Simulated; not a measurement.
A run. Input:

Input:
```yaml
crystal:
  lattice:
    - [0.0, 2.5318224346, 2.5318224346]
    - [2.5318224346, 0.0, 2.5318224346]
    - [2.5318224346, 2.5318224346, 0.0]
  atoms:
    - { symbol: Eu, position: [0.0, 0.0, 0.0], spin: 7.06 }
    - { symbol: O, position: [0.5, 0.5, 0.5], spin: -0.1 }
kpoints:
  mp_grid: { grid: [14, 14, 14] }
basis: { xc_grid: 2 }
hamiltonian:
  xc: pbe
  pseudopotentials: { kind: paw }
magnetization: { spin_polarized: true }
scf:
  occupations: { method: gaussian, width: 0.05 }
relax:
  f_tol: 0.002
  max_steps: 60
  cell: { stress_tol: 0.015 }
output: { eigenvalues: true, populations: true }
```

Output (shortened):

```
WARN where an SCF of this run starts from atoms to list the orders of its open shells, Eu (site 0, from 0) starts with 6.32 μB on its 4f shell and 0.68 μB on …
Eu: projections on atomic orbitals take those of the free atom [Kr 4d10] 4f7 5s2 5p6 5d0 6s2, of charge +0.00 (hamiltonian.pseudopotentials.projection_atoms) …
Pseudopotential: Eu, paw, valence charge 17
Pseudopotential: O, paw, valence charge 6
Functional definition: PBE
Crystal: 2 atoms, lattice volume = 32.459 Å³
Basis set: ecut = 420 eV, 609 PW (Γ), exchange–correlation on 48×48×48 points (8 copies of the dense FFT grid, shifted against one another)
Bands: 20, of which v1, the nominal top of the filled ones, is band 12 counted from 1 (11 counted from 0)
Symmetry: 48 space group operations
Space group: Fm-3m (ITA 225), of the structure as read, at distance tolerance 3.2e-5 Å
k-points: 104 of 2744
Starting moments: Σ|m| = 7.16 μB on 2 of 2 sites
Mixer restart at iter 1: flushing history
spin=Collinear: Kerker preconditioning applied to the charge; magnetization (m = ρ↑ − ρ↓) channel mixes plain (no charge-response kernel on spin).
Mixer restart at iter 4: flushing history
SCF 1 converged in 12 iterations: F = -9337.029941 eV  dr2 = 2.01e-8
relax step   1: F+E_penalty+E_count = -9337.02994064 eV  Δ(F+E_penalty+E_count) = +0.000e0 eV  max|allowed force component| = 0.0 eV/Å  Δτ_max = 0.0000 Å  P = -0.096 GPa  Ω = 32.459 Å³  (12 SCF iters, dr2 threshold 1.00e-7 eV, accepted)
Crystal: 2 atoms, lattice volume = 32.402 Å³
Starting moments: Σ|m| = 7.16 μB on 2 of 2 sites; this step starts from the density that it was given
spin=Collinear: Kerker preconditioning applied to the charge; magnetization (m = ρ↑ − ρ↓) channel mixes plain (no charge-response kernel on spin).
SCF 2 converged in 7 iterations: F = -9337.030102 eV  dr2 = 5.43e-9
relax step   2: F+E_penalty+E_count = -9337.03010208 eV  Δ(F+E_penalty+E_count) = -1.614e-4 eV  max|allowed force component| = 0.0 eV/Å  Δτ_max = 0.0000 Å  P = +0.071 GPa  Ω = 32.402 Å³  energy of the carried Pulay correction = +1.574e-4 eV  (7 SCF iters, dr2 …
Crystal: 2 atoms, lattice volume = 32.426 Å³
spin=Collinear: Kerker preconditioning applied to the charge; magnetization (m = ρ↑ − ρ↓) channel mixes plain (no charge-response kernel on spin).
SCF 3 converged in 6 iterations: F = -9337.030040 eV  dr2 = 3.49e-9
relax step   3: F+E_penalty+E_count = -9337.03004032 eV  Δ(F+E_penalty+E_count) = +6.176e-5 eV  max|allowed force component| = 0.0 eV/Å  Δτ_max = 0.0000 Å  P = +0.001 GPa  Ω = 32.426 Å³  energy of the carried Pulay correction = +9.021e-5 eV  (6 SCF iters, dr2 …
Crystal: 2 atoms, lattice volume = 32.426 Å³
spin=Collinear: Kerker preconditioning applied to the charge; magnetization (m = ρ↑ − ρ↓) channel mixes plain (no charge-response kernel on spin).
SCF 4 converged in 9 iterations: F = -9337.029902 eV  dr2 = 7.10e-13
relax step   4: F+E_penalty+E_count = -9337.02990226 eV  Δ(F+E_penalty+E_count) = +1.381e-4 eV  max|allowed force component| = 0.0 eV/Å  Δτ_max = 0.0000 Å  P = -0.004 GPa  Ω = 32.426 Å³  stress off target by 3.63e-3 GPa  SCF on the basis re-selected at this …
the relaxation's final electronic state is not compared with the one that a single-point calculation of its input finds at the relaxed geometry …
SCF converged after 9 iterations
Magnetization: 6.9550 μB (14.9775 up, 8.0225 down)
Absolute magnetization: 7.1458 μB (∫|ρ↑−ρ↓|, with the PAW one-centre terms)
Spin contamination: 0.0153 ħ² per cell (⟨S²⟩ above its minimum at these occupations)
Per-site moments (μB) at R_I (Å): [(6.581429880503887, 1.0440311362625738), (-0.07835785938329208, 1.0440311362625738)]
Free energy (F): -9337.029902 eV
Harris-Foulkes:  -9337.029902 eV  (|F-HF|=5.46e-12)
Internal energy: -9337.028208 eV  (E = F + TS)
E sigma→0 (E₀):  -9337.029055 eV
Entropy (-TS):   -0.001695 eV (-0.847 meV/atom)
Fermi energy:    14.830017 eV
--- Per-component energies (eV) ---
  E_band       = 79.005207
  E_kinetic    = 533.441806
  E_local      = -1888.425633  (includes V_loc(G=0)·N_el)
  E_nonlocal   = 512.412181
  E_hartree    = 737.593730
  E_xc         = -255.433598
  E_vxc        = -302.807865  (∫ρ·V_xc dr)
  E_paw        = -6541.030713  (= ΣΔE_a)
  E_vpaw       = -250.805211  (= ΣTr[D̂ρ^β])
  E_aug_tail   = 0.002428  (compensation charges beyond the density's cutoff)
  E_ewald      = -2435.588409
  E_smearing   = -0.001695  (= −TS)
  E_closure    = 0.000000  (closes the sum)
  Σ components = -9337.029902   (vs F -9337.029902, Δ=0.00e0)
--- Forces (eV/Å), atoms counted from 1 ---
  atom   1  Eu     0.00000000     0.00000000     0.00000000
  atom   2  O      0.00000000     0.00000000     0.00000000
  max |Σ_I F_I| component: 0.0 eV/Å
--- Stress (GPa, compression-positive) ---
       -0.003630       0.000000       0.000000
        0.000000      -0.003630       0.000000
        0.000000       0.000000      -0.003630
  P = ⅓ Tr σ = -0.0036 GPa (-0.036 kbar)
--- Band table (eV; the first three rows and the last of 208) ---
  k-point 0 ↑: bands = ["-26.6292", "-4.9675", "-4.9675", "-4.9675", "-4.0569", "10.8448", "10.8448", "10.8448", "14.1330", "14.5796", "14.5796", "14.5796", "14.6891", "14.9154", "14.9154", "14.9154", "16.4722", "16.4722", "16.4722", "18.8149"]
  k-point 1 ↑: bands = ["-26.6237", "-5.1995", "-4.9725", "-4.9725", "-3.8392", "10.6690", "10.7808", "10.7808", "14.1250", "14.5558", "14.5558", "14.5800", "14.7785", "14.8748", "14.8748", "15.0538", "16.4932", "16.6043", "16.6043", "18.9902"]
  k-point 2 ↑: bands = ["-26.6081", "-5.6234", "-4.9864", "-4.9864", "-3.4554", "10.2481", "10.6083", "10.6083", "14.1092", "14.4995", "14.4995", "14.5813", "14.7172", "14.7848", "14.7848", "15.7232", "16.5561", "16.9680", "16.9680", "19.4693"]
  k-point 103 ↓: bands = ["-23.4192", "-4.8435", "-3.5831", "-3.4129", "-2.0739", "9.8757", "10.8829", "10.8999", "16.5742", "17.7096", "18.9997", "19.0330", "19.1369", "19.2111", "19.2377", "19.5859", "19.8477", "20.3950", "23.2944", "23.3351"]
--- Relaxed structure (3 steps of the walk, 3 accepted, 1 SCFs on fresh bases) ---
  F+E_penalty+E_count = -9337.02990226 eV   max|allowed force component| = 0.0 eV/Å   (the final SCF, on the basis selected at the relaxed cell)
  cell:  # Å, volume = 32.4264 Å³
    - [0.0, 2.5309845727577547, 2.5309845727577547]
    - [2.5309845727577547, 0.0, 2.5309845727577547]
    - [2.5309845727577547, 2.5309845727577547, 0.0]
  atoms:
    - { symbol: Eu, position: [0.0, 0.0, 0.0] }
    - { symbol: O, position: [0.5, 0.5, 0.5] }
--- Löwdin populations: 2 sites ---
  site symbol       q [e]    m [muB]
     0     Eu     16.4639     7.0486
     1      O      6.5054    -0.1015
  spilling = 0.001336 (of n_electrons = 23.000000)
```

Cost: around 40 core-seconds (rough) on shared cores.

The cell was relaxed with PBE under the symmetry of its start. The runs shown start from the moments given; the last run of the workflow is ferromagnetic, chosen from 3 collinear starts compared on coarse meshes (ties went to the first, and starts can fall back to one state), not a proven ground state. Textbook magnetic order: ferromagnetic. The 4f shell is in the valence, and the state reached may lie above the lowest one. No Hubbard U is applied, and the state reached is metallic, whereas real EuO is a ferromagnetic semiconductor. Spin–orbit coupling is left out wherever it is not named.

Potentials: the later of the program's two PAW sets.

The program is a plane-wave DFT code.
